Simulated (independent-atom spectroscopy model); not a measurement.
# Microprobe k-ratios of VF₃

Material: VF₃, density 3.46 g/cm³ (from a cell in the Crystallography Open Database). k-ratios are calculated against notional pure-element standards by Monte Carlo with 8000 tracks; absorption is included, secondary fluorescence is not, and H to Be give no line. Absorption of lines under 1 keV comes from tables that are poor there, so their k-ratios are uncertain by tens of per cent; lines near an edge of the matrix are ill-defined too.

Input settings:

```yaml
task: "epma"
elements: ["V", "F"]
counts: [1, 3]
density: 3.46   # g/cm^3
beam_energy: 20.0   # keV
take_off_angle: 40   # deg
```

Beam 20 keV at normal incidence, take-off angle 40°.

```csv
line,mass share (%),k-ratio,k / mass fraction,escaping fraction,mean depth (nm)
V Kα,47.2,0.435,0.92,0.97,790
F Kα,52.8,0.104,0.20,0.11,980
```

Run: 0.73 s of CPU time on 1 thread of Intel(R) Xeon(R) Processor @ 2.60GHz (shared host), peak memory 0.87 GiB. The time includes the standards where they had not yet been cached.
